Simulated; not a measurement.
MoP4Si2:
```yaml
crystal:
  lattice:
    - [3.47124, 0.00000, 0.00000]
    - [-1.73562, 3.00618, 0.00000]
    - [0.00000, 0.00000, 45.00000]
  atoms:
    - { symbol: P, position: [0.33333, 0.66667, 0.39583] }
    - { symbol: Si, position: [0.66667, 0.33333, 0.41858] }
    - { symbol: P, position: [0.66667, 0.33333, 0.46838] }
    - { symbol: Mo, position: [0.00000, 0.00000, 0.50000] }
    - { symbol: P, position: [0.66667, 0.33333, 0.53162] }
    - { symbol: Si, position: [0.66667, 0.33333, 0.58142] }
    - { symbol: P, position: [0.33333, 0.66667, 0.60417] }
```
The layer is periodic in x and y and isolated along z.

In-plane strain on the PBE-relaxed layer, atoms relaxed; DFT-PBE with PAW potentials. Band edges on the k-mesh, from the upper vacuum level. Strained cells keep their symmetry and size, so buckling under compression is not allowed; words on stability below refer to the unstrained layer.

```json
[
 {"strain x / y (%)": "-4 / -4", "ΔE (meV/atom)": "42.4", "tension xx (N/m)": "-12.21", "tension yy (N/m)": "-12.21", "thickness (Å)": "9.60", "VBM (eV)": "-4.92", "CBM (eV)": "-4.02"},
 {"strain x / y (%)": "-2 / -2", "ΔE (meV/atom)": "(withheld)", "tension xx (N/m)": "(withheld)", "tension yy (N/m)": "(withheld)", "thickness (Å)": "(withheld)", "VBM (eV)": "(withheld)", "CBM (eV)": "(withheld)"},
 {"strain x / y (%)": "-1 / 0", "ΔE (meV/atom)": "1.0", "tension xx (N/m)": "-2.19", "tension yy (N/m)": "-0.54", "thickness (Å)": "9.40", "VBM (eV)": "-5.21", "CBM (eV)": "-4.50"},
 {"strain x / y (%)": "0 / 0", "ΔE (meV/atom)": "0.0", "tension xx (N/m)": "0.00", "tension yy (N/m)": "0.00", "thickness (Å)": "9.37", "VBM (eV)": "-5.26", "CBM (eV)": "-4.58"},
 {"strain x / y (%)": "1 / 0", "ΔE (meV/atom)": "1.0", "tension xx (N/m)": "2.08", "tension yy (N/m)": "0.57", "thickness (Å)": "9.35", "VBM (eV)": "-5.30", "CBM (eV)": "-4.65"},
 {"strain x / y (%)": "2 / 2", "ΔE (meV/atom)": "9.8", "tension xx (N/m)": "5.07", "tension yy (N/m)": "5.07", "thickness (Å)": "9.27", "VBM (eV)": "-5.43", "CBM (eV)": "-4.86"},
 {"strain x / y (%)": "4 / 4", "ΔE (meV/atom)": "(withheld)", "tension xx (N/m)": "(withheld)", "tension yy (N/m)": "(withheld)", "thickness (Å)": "(withheld)", "VBM (eV)": "(withheld)", "CBM (eV)": "(withheld)"}
]
```

What belongs in the gaps?


- -2 / -2, ΔE (meV/atom): 10.3
- -2 / -2, tension xx (N/m): -5.73
- -2 / -2, tension yy (N/m): -5.73
- -2 / -2, thickness (Å): 9.48
- -2 / -2, VBM (eV): -5.08
- -2 / -2, CBM (eV): -4.25
- 4 / 4, ΔE (meV/atom): 37.9
- 4 / 4, tension xx (N/m): 9.49
- 4 / 4, tension yy (N/m): 9.49
- 4 / 4, thickness (Å): 9.18
- 4 / 4, VBM (eV): -5.38
- 4 / 4, CBM (eV): -5.11

Space group P-6m2 (MA2Z4 (prismatic core, outer Z over the empty site)-type). The layer was typed in or built on a layer type; whether it exists free-standing was not checked. The cell was relaxed with PBE under the symmetry of its start; whether a distortion lowers the energy is not shown. The run is not spin-polarised. Scalar-relativistic: spin–orbit coupling is off unless named, which matters more the heavier the elements.

Potentials: the later of the program's two PAW sets.
